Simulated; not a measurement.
YHSe (space group P-6m2)

```xyz
6
Lattice="7.5275 0.0000 0.0000 -1.8819 3.2595 0.0000 3.7637 0.0000 3.8146" Properties=species:S:1:pos:R:3 pbc="T T T"
Y      0.0000     0.0000     0.0000
Y      3.7637     0.0000     0.0000
H      0.0000     2.1730     0.0000
H      3.7637     2.1730     0.0000
Se     1.8819     1.0865     1.9073
Se     5.6456     1.0865     1.9073
```

The atoms are displaced by Q × the pattern below (from a DFPT mode at L = (0.5, 0.0, 0.5), largest move 1; Q in Å), at fixed cell. (q is in reciprocal vectors of the primitive cell; the cell shown is doubled to hold the pattern.)

```tsv
atom	x	y	z
Y1	0.000	0.000	-0.715
Y2	0.000	0.000	0.715
H3	0.000	0.000	-0.600
H4	0.000	0.000	0.600
Se5	-0.866	-0.500	0.000
Se6	0.866	0.500	0.000
```

The numbers are results of LDA (plane waves to 420 eV, PAW, scalar-relativistic), not measurements. k mesh 10×10×10 (Γ-centred), Fermi-Dirac smearing 0.05 eV. The energy includes the smearing's −TS. This structure of YHSe comes from the Materials Project and wasn't matched to a measured cell, so whether it has been observed is unchecked. YHSe is run without spin polarisation. YHSe was relaxed with its symmetry unable to fall. ΔE is measured from the undisplaced structure.

```
Q (Å)    ΔE (meV/cell)
-------  -------------
-0.2800            632
-0.2333            435
-0.1867            277
-0.1400       withheld
-0.0933             69
-0.0467             17
0.0000               0
0.0467              17
0.0933              69
0.1400        withheld
0.1867             277
0.2333             435
0.2800             632
```

Problem. Fit an even polynomial form (powers 2, 4) to the given rows and predict ΔE at Q = -0.1400.

Solution. Least squares on the 11 given rows: ΔE = (7853)·Q² + (2635)·Q⁴, in meV/cell with Q in Å; root-mean-square residual 0.2 meV/cell. At -0.1400 the fit gives 155 meV/cell; the calculation gives 155 meV/cell, the same to the digits shown. The quadratic term alone would give 154 meV/cell.

(For displaced atoms, the force is minus the slope of the energy, and its curvature is a force constant, which sets phonon frequencies.)
